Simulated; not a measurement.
In plane-wave PAW PBE, LaSi$_{2}$Ni$_{2}$ in the tetragonal phase (I4/mmm; La on 2a, Si on 4e, Ni on 4d) relaxes to a = 4.120 Å, c = 9.689 Å. Against the elements it lies at -0.78 eV/atom, with no fitted shifts.

Electronic character: metallic (no gap).

The first step of the workflow began from a Materials Project structure, measured or hypothetical; the Crystallography Open Database files this formula in space group No. 139, but the cells were not matched. Whether it is the stable phase at ambient conditions was not checked. The cell was relaxed with PBE under the symmetry of its start; whether a distortion lowers the energy is not shown. No spin polarisation was allowed. The references are the lowest solids computed at this level, not always the standard phases. Spin–orbit coupling is left out wherever it is not named.

Potentials: the earlier of the program's two PAW sets.
